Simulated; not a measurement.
Zr:
```
Zr
1.0
    4.97143     0.00000     0.00000
   -2.48571     4.30538     0.00000
    0.00000     0.00000     3.11211
Zr
3
Direct
  0.00000   0.00000   0.00000
  0.33333   0.66667   0.50000
  0.66667   0.33333   0.50000
```

Relaxed with PBEsol. Special points in fractions of this cell's reciprocal vectors: Γ (0.000, 0.000, 0.000); M (0.500, 0.000, 0.000); K (0.333, 0.333, 0.000); A (0.000, 0.000, 0.500); L (0.500, 0.000, 0.500); H (0.333, 0.333, 0.500).

Problem. List the band energies nearest the Fermi level at these points for PBEsol with spin–orbit coupling (plane waves, PAW).

Solution. In eV from the Fermi level; about four levels below and three above (degenerate sets whole), none deeper than 8.9 eV; points with the same levels are listed once.

| k | below | above |
|---|---|---|
| Γ | -0.43 -0.43 -0.22 -0.22 | 0.82 0.82 1.57 1.57 |
| M | -0.56 -0.56 -0.06 -0.06 | 0.68 0.68 1.06 1.06 |
| K | -0.55 -0.55 -0.12 -0.12 | 0.20 0.20 0.64 0.64 |
| A | -1.99 -1.99 -1.39 -1.39 | 1.13 1.13 1.23 1.23 |
| L | -0.88 -0.88 -0.52 -0.52 | 0.23 0.23 0.90 0.90 |
| H | -1.13 -1.13 -1.10 -1.10 | 0.46 0.46 0.53 0.53 |

Space group P6/mmm. This is a known high-pressure phase of the composition, computed here at zero pressure and temperature. The PBEsol relaxation kept the symmetry of its start; of distortions, only those at the zone centre were tested. No spin polarisation was allowed.

Potentials: the earlier of the program's two PAW sets. The files were generated under PBE; for other functionals the program regenerates the frozen cores, and for LDA and PBEsol the local potential too.
